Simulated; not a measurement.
Relaxed candidate structures of Te2Mo:

A. C2/m (No. 12), mS12; a = 8.3339 Å, b = 5.0767 Å, c = 7.7581 Å, α = γ = 90.00°, β = 121.08°; Mo 4i (0.016, 0.000, 0.211); Te 4i (0.315, 0.000, 0.148); Te 4i (0.238, 0.000, 0.636)

B. P6₃/mmc (No. 194), hP6, AFLOW prototype AB2_hP6_194_c_f (C7, as in MoS2); a = b = 3.563 Å, c = 14.740 Å, α = β = 90.00°, γ = 120.00°; Mo 2d (0.667, 0.333, 0.250); Te 4f (0.333, 0.667, 0.129)

C. P2₁/m (No. 11), mP6; a = 5.3387 Å, b = 3.7099 Å, c = 7.6029 Å, α = 90.00°, β = 108.75°, γ = 90.00°; Mo 2e (0.143, 0.250, 0.283); Te 2e (0.721, 0.250, 0.430); Te 2e (0.264, 0.750, 0.053)

D. P-3m1 (No. 164), hP6; a = b = 3.977 Å, c = 12.859 Å, α = β = 90.00°, γ = 120.00°; Te 2d (0.667, 0.333, 0.078); Mo 2d (0.667, 0.333, 0.454); Te 2d (0.333, 0.667, 0.331)

Question: Rank these by energy per atom (lowest first), as r2SCAN (plane waves to 500 eV, PAW, scalar-relativistic) gives it.

Answer: B (reference, the lowest among the structures calculated here), C (+0.28 eV/atom), A (+0.50 eV/atom), D (+0.52 eV/atom)

Question: Which candidates are metallic at this level, and what gaps do the others have?

Answer: No gap: A, C, D. B: 1.06 eV (no spin-orbit coupling).

1 run with a doubtful electronic state, a coarser numerical grid, an end not at rest or a source that can't be used is left out. 3 generated cells of layers, chains or molecules, poorly bound without dispersion, are left out. Each run could gain symmetry but not lose that of its start, so entries can be saddle points. From databases, or of a type measured for this composition: P6₃/mmc, hP6, AFLOW prototype AB2_hP6_194_c_f (C7, as in MoS2); the others are generated cells (placed on structure types, drawn at random, substituted or restacked) that were not matched to a known phase here. Energies are at zero temperature and pressure, without zero-point motion. No spin polarisation in the result. Without a van der Waals term the distances between weakly bound units are poorly fixed. Spin-orbit coupling is missing; with elements this heavy it can move band edges by tenths of an eV or more.
